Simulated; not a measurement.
Polymorphs of As, each relaxed with plane-wave PAW PBE:

A: diamond (Fd-3m)
a = b = c = 6.109 Å, α = β = γ = 90.00°

```tsv
atom	site	symmetry	x	y	z
As	8b	-43m	0.5000	0.5000	0.5000
```

B: I4_132
a = 6.992 Å, b = 6.992 Å, c = 6.992 Å, α = 90.00°, β = 90.00°, γ = 90.00°

```csv
atom,site,symmetry,x,y,z
As,8a,.32,0.1250,0.1250,0.1250
```

C: bcc (W type) (Im-3m)
a = b = c = 3.368 Å, α = β = γ = 90.00°

```
atom  site  symmetry       x       y       z
----  ----  --------  ------  ------  ------
As      2a      m-3m  0.0000  0.0000  0.0000
```

Question: Put the candidates in order of energy per atom at 0 K, lowest first, for PBE.

Answer: A (+0 meV/atom), C (+135 meV/atom), B (+330 meV/atom)

Constructed cells (typed, built by geometry or made by filling a known structure type with As; in neither database checked): A; B; C. Not the usual ambient phase: A; B; C. All cells were relaxed under the symmetry of their starts (and spin orders); stability against distortions was not tested throughout. Spin–orbit coupling is left out wherever it is not named.

Energies hold the estimated change up to a 700 eV cutoff; steps of a few meV lie near the error of the meshes.

Potentials: the earlier of the program's two PAW sets.
